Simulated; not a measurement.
AlV2C:
Space group P6₃/mmc (No. 194); a = 2.8579 Å, b = 2.8579 Å, c = 12.8963 Å, α = 90.00°, β = 90.00°, γ = 120.00°

```json
[
 {"atom": "Al", "site": "2c", "symmetry": "-6m2", "x": "0.3333", "y": "0.6667", "z": "0.2500"},
 {"atom": "V", "site": "4f", "symmetry": "3m.", "x": "0.6667", "y": "0.3333", "z": "0.0854"},
 {"atom": "C", "site": "2a", "symmetry": "-3m.", "x": "0.0000", "y": "0.0000", "z": "0.0000"}
]
```

Relaxed with LDA.

Decompose the optical modes at the zone centre into irreducible representations, and say which are infrared and Raman allowed.

Point group 6/mmm: Γ_opt = A1g + 2A2u + 2B1g + 2B2u + E1g + 2E1u + 2E2g + 2E2u. Infrared: A2u, E1u. Raman: A1g, E1g, E2g.

Assign frequencies (DFPT, plane-wave PAW LDA).

E2u 112, E2g 165, B2u 168, E1u 198, B1g 272, E2g 274, E1g 274, A2u 361, A1g 373, B1g 402, A2u 702, B2u 703, E1u 736, E2u 736 cm⁻¹.

Subscripts of B labels follow the axes of the standard setting.

Space group P6_3/mmc. The cell was relaxed with LDA under the symmetry of its start. No spin polarisation was allowed. As this level gives no gap, phonon frequencies hold no LO–TO term and depend on the k-mesh and smearing (Fermi–Dirac, 0.1 eV here).

Potentials: the later of the program's two PAW sets.
